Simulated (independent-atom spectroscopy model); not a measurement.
# X-ray reflectivity of Al / Si

Simulated: specular X-ray reflectivity by Parratt recursion with Névot-Croce roughness and Henke factors; no beam divergence or background; θ is the grazing angle of incidence, not 2θ. Photon energy 10000 eV; layers from the top.

| layer | density (g/cm³) | thickness (nm) | roughness of its top (nm) |
| --- | --- | --- | --- |
| Al | 2.53 | 3.98 | 0.3 |
| Si | 2.33 | substrate | 0.54 |

(θ (°), log₁₀ R): (0.100, -0.01), (0.150, -0.02), (0.200, -0.81), (0.250, -1.46), (0.300, -1.87), (0.350, -2.18), (0.400, -2.44), (0.450, -2.67), (0.500, -2.87), (0.550, -3.06), (0.600, -3.24), (0.650, -3.41), (0.700, -3.56), (0.750, -3.71), (0.800, -3.84), (0.850, -3.96), (0.900, -4.08), (0.950, -4.18), (1.000, -4.28), (1.050, -4.37), (1.100, -4.45), (1.150, -4.54), (1.200, -4.62), (1.250, -4.70), (1.300, -4.78), (1.350, -4.86), (1.400, -4.94), (1.450, -5.03), (1.500, -5.11), (1.550, -5.19), (1.600, -5.28), (1.650, -5.36), (1.700, -5.43), (1.750, -5.50), (1.800, -5.58), (1.850, -5.64), (1.900, -5.71), (1.950, -5.77), (2.000, -5.84), (2.050, -5.90), (2.100, -5.97), (2.150, -6.03), (2.200, -6.10), (2.250, -6.16), (2.300, -6.23), (2.350, -6.30), (2.400, -6.37), (2.450, -6.44), (2.500, -6.50), (2.550, -6.57)

The reflectivity stays below one half from 0.2° on. Away from its ends the grid shows no minima deeper than 0.02 in log₁₀ R, and log₁₀ R is -6.6 at 2.55°.
